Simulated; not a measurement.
**NaTiPt2 and its competing phases**

Level of theory: DFT PBE, scalar-relativistic, plane waves, PAW. All cells share a 420 eV cutoff and Γ-centred k meshes spaced at most about 0.3 Å⁻¹ (about 0.25 or finer for metals, 2π included). No spin polarisation.

Formation energies are uncorrected and refer to the elements' standard structures at the same level.

These are static total energies at zero pressure. Spin–orbit coupling, which can matter for Pt, is left out.

The competitors are the elements and 8 reference phases of this chemical system (from databases or known types: Na3Pt, NaPt, NaPt2, Ti3Pt, Ti3Pt5, TiPt, TiPt3, TiPt8), relaxed at the same level; other known phases may be missing.

The candidate was reached from: Al2FeNi type (P4/mmm).

```cif
data_structure
_symmetry_space_group_name_H-M 'P4/mmm'
_symmetry_Int_Tables_number 123
_cell_length_a 3.0548
_cell_length_b 3.0548
_cell_length_c 7.6811
_cell_angle_alpha 90.000
_cell_angle_beta 90.000
_cell_angle_gamma 90.000
_cell_volume 71.68
loop_
_atom_site_label
_atom_site_type_symbol
_atom_site_symmetry_multiplicity
_atom_site_Wyckoff_symbol
_atom_site_fract_x
_atom_site_fract_y
_atom_site_fract_z
_atom_site_occupancy
Na1 Na 1 c 0.50000 0.50000 0.00000 1
Ti1 Ti 1 d 0.50000 0.50000 0.50000 1
Pt1 Pt 2 g 0.00000 0.00000 0.70094 1
```

The lowest competing mixture at this composition:

```json
{"phase": "Na", "space group": "-", "source": "element", "share of atoms": "0.2500", "ΔE_f (eV/atom)": "-0.0014"}
{"phase": "TiPt3", "space group": "P-3m1 (No. 164)", "source": "COD", "share of atoms": "0.2500", "ΔE_f (eV/atom)": "-0.859"}
{"phase": "Ti3Pt5", "space group": "Ibam (No. 72)", "source": "COD", "share of atoms": "0.5000", "ΔE_f (eV/atom)": "-0.946"}
```

The lowest database cell of Na (-0.0014) lies slightly below the reference, hence the non-zero entry.

Task: What are the hull's energy here, the candidate's formation energy and its margin?

Result: The hull lies at -0.688 eV/atom, the weighted sum of the last column. The candidate has -0.619 eV/atom, which is 69 meV/atom above it (70 meV/atom from unrounded values). The candidate matches no cell in the subsets of the Crystallography Open Database and the Materials Project at hand. It is metastable at best. Whether it is a true minimum wasn't tested by phonons.
